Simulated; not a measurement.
### Question
Each is relaxed and computed with r²SCAN (plane waves, PAW). Which is the only one with a gap?
A) YSiRu, Pnma (Y on 4c, Si on 4c, Ru on 4c)
B) LaAs2Ru2, I4/mmm (La on 2a, As on 4e, Ru on 4d)
C) RuS2, Pa-3 (Ru on 4a, S on 8c)
D) SbRu, Pnma (Ru on 4c, Sb on 4c)

### Answer
C, RuS2, Pa-3 (Ru on 4a, S on 8c). RuS2: gap 0.88 eV (indirect); LaAs2Ru2: metal; YSiRu: metal; SbRu: metal. Standing as an ambient phase not checked: LaAs2Ru2, I4/mmm (La on 2a, As on 4e, Ru on 4d); YSiRu, Pnma (Y on 4c, Si on 4c, Ru on 4c); SbRu, Pnma (Ru on 4c, Sb on 4c). All cells were relaxed under the symmetry of their starts (and spin orders); stability against distortions was not tested throughout. Rows with no word on spin ran without spin polarisation. Spin–orbit coupling is left out wherever it is not named.

Potentials: the later of the program's two PAW sets.
